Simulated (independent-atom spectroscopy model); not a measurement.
X-ray reflectivity of SiO₂ / BN / Pt / HfN / SrTiO₃

Simulated: specular X-ray reflectivity by Parratt recursion with Névot-Croce roughness and Henke factors; no beam divergence or background; θ is the grazing angle of incidence, not 2θ. Photon energy 17479.3 eV; layers from the top.

```
 layer  density (g/cm³)  thickness (nm)  roughness of its top (nm)
  SiO₂             2.06            2.98                       0.89
    BN             1.91            20.1                       0.81
    Pt            19.08            13.7                       0.42
   HfN            13.79              12                       0.88
SrTiO₃             5.12       substrate                       0.32
```

(θ (°), log₁₀ R): (0.060, 0.00), (0.070, 0.00), (0.080, 0.00), (0.090, 0.00), (0.100, -0.01), (0.110, -0.03), (0.120, -0.06), (0.130, -0.05), (0.140, -0.05), (0.150, -0.05), (0.160, -0.07), (0.170, -0.09), (0.180, -0.11), (0.190, -0.11), (0.200, -0.11), (0.210, -0.12), (0.220, -0.15), (0.230, -0.19), (0.240, -0.26), (0.250, -0.34), (0.260, -0.41), (0.270, -0.52), (0.280, -0.74), (0.290, -1.05), (0.300, -1.17), (0.310, -1.17), (0.320, -1.26), (0.330, -1.42), (0.340, -1.51), (0.350, -1.47), (0.360, -1.42), (0.370, -1.49), (0.380, -1.74), (0.390, -2.16), (0.400, -2.42), (0.410, -2.19), (0.420, -1.96), (0.430, -1.86), (0.440, -1.90), (0.450, -2.07), (0.460, -2.32), (0.470, -2.43), (0.480, -2.36), (0.490, -2.30), (0.500, -2.33), (0.510, -2.46), (0.520, -2.73), (0.530, -3.01), (0.540, -2.85), (0.550, -2.58)

The reflectivity stays below one half from 0.25° on. Away from its ends the grid shows 4 minima deeper than 0.02 in log₁₀ R, and log₁₀ R is -2.6 at 0.55°.
